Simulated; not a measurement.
Zn₄TeS₃:
Space group P-4m2 (No. 115); a = b = 3.9277 Å, c = 10.9943 Å, α = β = γ = 90.00°

```json
[
 {"atom": "Zn", "site": "2g", "symmetry": "2mm.", "x": "0.0000", "y": "0.5000", "z": "0.1505"},
 {"atom": "S", "site": "2f", "symmetry": "2mm.", "x": "0.5000", "y": "0.5000", "z": "0.2673"},
 {"atom": "Zn", "site": "2g", "symmetry": "2mm.", "x": "0.5000", "y": "0.0000", "z": "0.3839"},
 {"atom": "S", "site": "1d", "symmetry": "-4m2", "x": "0.0000", "y": "0.0000", "z": "0.5000"},
 {"atom": "Te", "site": "1a", "symmetry": "-4m2", "x": "0.0000", "y": "0.0000", "z": "0.0000"}
]
```

Relaxed at zero pressure with PBEsol in a plane-wave PAW code.

Problem. The volume is lowered by 6 % and shape and atoms relax at that volume. What pressure results, and how do the axes share the change?

Solution. 4.9 GPa; a -1.9 %, b -1.9 %, c -2.3 %; the energy rises by 19 meV/atom.

Problem. The gap sampled on the k-mesh is 1.07 eV before. And after?

Solution. 1.27 eV.

Problem. Give the new structure.

Solution. 
Space group P-4m2 (No. 115); a = b = 3.8524 Å, c = 10.7424 Å, α = β = γ = 90.00°

| atom | site | symmetry | x | y | z |
|---|---|---|---|---|---|
| Zn | 2g | 2mm. | 0.0000 | 0.5000 | 0.1514 |
| S | 2f | 2mm. | 0.5000 | 0.5000 | 0.2676 |
| Zn | 2g | 2mm. | 0.5000 | 0.0000 | 0.3840 |
| S | 1d | -4m2 | 0.0000 | 0.0000 | 0.5000 |
| Te | 1a | -4m2 | 0.0000 | 0.0000 | 0.0000 |

The phase is kept; no other phase was compared at this pressure.

The start of the workflow was typed in or built on a structure type; neither database checked (COD, Materials Project) lists it. Whether it is the stable phase at ambient conditions was not checked. The cell was relaxed with PBEsol under the symmetry of its start; whether a distortion lowers the energy is not shown. Spin–orbit coupling is left out wherever it is not named.

Potentials: the earlier of the program's two PAW sets. The files were generated under PBE; for other functionals the program regenerates the frozen cores, and for LDA and PBEsol the local potential too.
